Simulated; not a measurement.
Problem. Monolayer Ti2COS (Janus MXene-type, P3m1 in the vacuum cell, 5 atoms) is relaxed with plane-wave PAW r²SCAN+D4. What in-plane lattice and thickness result?

Solution. a = 3.100 Å; 4.94 Å between the outermost nuclei.

Electronic character: metallic. Work function: 6.03 from the upper, 5.35 eV from the lower vacuum level. Step of the vacuum level across the layer: 0.68 eV. Bader charges: O -1.20, Ti +1.78 to +2.06, C -1.83, S -0.82 e.

The layer was typed in or built on a layer type; whether it exists free-standing was not checked. The r²SCAN+D4 relaxation kept the symmetry of its start; whether a distortion lowers the energy is not shown. The run is not spin-polarised. Without spin polarisation and U, an open-shell compound can come out a false metal.

Potentials: the later of the program's two PAW sets.
